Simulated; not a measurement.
A decomposition energy, worked out: HfRu5

Computed with DFT PBE, scalar-relativistic, plane waves, PAW. Settings: cutoff 420 eV, Γ-centred meshes spaced at most about 0.3 Å⁻¹, and about 0.25 Å⁻¹ or finer for metals (2π included), Gaussian smearing. No spin polarisation.

Energies over the elements count from the elements' standard structures at the same level, with no fitted energy shifts.

Temperature and zero-point effects are left out. These runs have no spin–orbit coupling, which can matter for Hf.

A trial structure of HfRu5 (reached from: random cell; relaxed: space group F-43m (No. 216), a = 7.196 Å) has a formation energy of 0.131 eV/atom. At its composition the lowest mixture among the elements and 2 reference phases computed alike (others may be missing) consists of these:

| phase | source | ΔE_f (eV/atom) |
| --- | --- | --- |
| Ru (solid) | element | 0.000 |
| HfRu (Pm-3m) | Materials Project | -0.767 |

Q: Write the balanced decomposition and find its energy per atom, per formula unit and per mole of formula units.

A: Balancing Hf and Ru gives HfRu5 → 4 Ru + HfRu. The left side holds 6 atoms, and the products take 4/6 (Ru) and 2/6 (HfRu) of them. The mixture therefore lies at 4/6 × (0.000) + 2/6 × (-0.767) = -0.256 eV/atom. The reaction energy is -0.256 − (0.131) = -0.387 eV/atom. Times 6 atoms that is -2.322 eV per HfRu5, and times 96.485 it is -224 kJ per mole of HfRu5. Decomposition is downhill, so the trial structure is unstable against this mixture.
